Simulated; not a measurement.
Values for one crystal, relaxed and computed with an electronic-structure code at the PBEsol level (PAW); other levels are named.

| Property | Result |
|---|---|
| Volume per atom | 8.20 Å³ |
| Electronic character | metallic (no gap) |
| Formation energy from the elements (no fitted shifts) | 0.39 eV/atom |
| Pressure derivative B′ | 4.4 |
| Elastic constants (relaxed ions, GPa) | C11 = 429, C12 = 173, C44 = 323 |
| Hill bulk and shear moduli | 259 and 223 GPa |
| Mechanical stability | stable (all eigenvalues of C positive) |

**Question.** Which of these materials gives this?
A) AlSiCN, P3m1 (Pearson symbol hP16)
B) SiC, rock salt
C) OsC, P-6m2 (Os on 1a, C on 1f)
D) Ta2SiN, P6_3/mmc (Si on 2d, Ta on 4f, N on 2a)

**Answer.** B, SiC, rock salt

Space group Fm-3m (rock salt). This is a known high-pressure phase of the composition, computed here at zero pressure and temperature. The PBEsol relaxation kept the symmetry of its start; its stability against distortions is not shown here. Its formation energy is positive at this level, so the cell may be metastable or incomplete. As this level gives no gap, shear constants depend on the k-mesh and smearing (Fermi–Dirac, 0.1 eV here). On the denser mesh and wider smearing of the elastic run this cell carries a stress of 0.3 GPa. The references are the lowest solids computed at this level, not always the standard phases.

Potentials: the earlier of the program's two PAW sets. The files were generated under PBE; for other functionals the program regenerates the frozen cores, and for LDA and PBEsol the local potential too.
